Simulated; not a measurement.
Collinear states of MnPt

Method: DFT PBE, scalar-relativistic, plane waves, PAW.

```
Mn Pt
1.0
     3.12411    0.00000    0.00000
     0.00000    3.12411    0.00000
     0.00000    0.00000    3.12411
Mn Pt
1 1
Direct
  0.00000 0.00000 0.00000
  0.50000 0.50000 0.50000
```

The plane-wave cutoff is 420 eV and the Γ-centred k-mesh is 14×14×14. The occupation rule is Gaussian smearing, 0.1 eV and the list of starting moments (μB, in atom order) is 4 0. The check for lower electronic states after the SCF is off.

A propagation vector, in units of the reciprocal vectors, doubles the cell, which takes an equally dense mesh. The large starts are 5 0 μB. The small starts are 0.5 0 μB. Spin–orbit coupling is left out, which for heavy magnetic ions can matter as much as these differences. Site moments are spin moments in atom-centred spheres that scale with the neighbour distance. The states are those that the runs reached from these starts; a lower one can exist.

Problem. Starts tried: no spin; ferromagnetic; large parallel starting moments; antiferromagnetic, doubled cell, propagation vector (0, 0, 1/2); antiferromagnetic, doubled cell, propagation vector (0, 1/2, 1/2); antiferromagnetic, doubled cell, propagation vector (1/2, 1/2, 1/2); small parallel starting moments. Which state comes out lowest, and what are the moments?

Solution. The lowest state is antiferromagnetic, reached from the start “antiferromagnetic, doubled cell, propagation vector (1/2, 1/2, 1/2)”, with site moments (μB) Mn +3.80, Mn -3.80.

```tsv
start	ends	energy above lowest (meV/atom)	site moments (μB)	gap on mesh (eV)	P (GPa)
no spin	non-magnetic	809	none over 0.05	metal	-21.0
ferromagnetic	ferromagnetic	35.2	Mn +3.92, Pt +0.44	metal	0.0
large parallel starting moments	ferromagnetic	35.2	Mn +3.92, Pt +0.44	metal	0.0
antiferromagnetic, doubled cell, propagation vector (0, 0, 1/2)	antiferromagnetic	10.7	Mn +3.83, Mn -3.83	metal	-2.2
antiferromagnetic, doubled cell, propagation vector (0, 1/2, 1/2)	antiferromagnetic	21.1	Mn +3.85, Mn -3.85	metal	-2.2
antiferromagnetic, doubled cell, propagation vector (1/2, 1/2, 1/2)	antiferromagnetic	0.00	Mn +3.80, Mn -3.80	metal	-3.3
small parallel starting moments	ferromagnetic	35.2	Mn +3.92, Pt +0.44	metal	0.0
```

Cost: 7 runs of about 3.2 core-minutes in all, on Arm Neoverse V1 (shared hosts).